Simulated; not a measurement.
Polymorphs of Mo2N, each relaxed with r²SCAN in a plane-wave PAW code:

A: R-3m
a = 2.8795 Å, b = 2.8795 Å, c = 14.9857 Å, α = 90.00°, β = 90.00°, γ = 120.00°

```csv
atom,site,symmetry,x,y,z
Mo,6c,3m,0.0000,0.0000,0.2429
N,3a,-3m,0.0000,0.0000,0.0000
```

B: anti-anatase (I4_1/amd)
a = b = 4.254 Å, c = 7.929 Å, α = β = γ = 90.00°

```csv
atom,site,symmetry,x,y,z
Mo,8e,2mm.,0.0000,0.0000,0.2365
N,4b,-4m2,0.0000,0.0000,0.5000
```

Q: Put the candidates in order of energy per atom at 0 K, lowest first, for r²SCAN.

A: B (+0 meV/atom), A (+16 meV/atom)

Standing as an ambient phase not checked: A; B. All cells were relaxed under the symmetry of their starts (and spin orders); stability against distortions was not tested throughout. Named crystals with no word on spin ran without spin polarisation. Spin–orbit coupling is left out wherever it is not named.

Energies hold the estimated change up to a 700 eV cutoff; steps of a few meV lie near the error of the meshes.

Potentials: the earlier of the program's two PAW sets. The files were generated under PBE; for other functionals the program regenerates the frozen cores, and for LDA and PBEsol the local potential too.
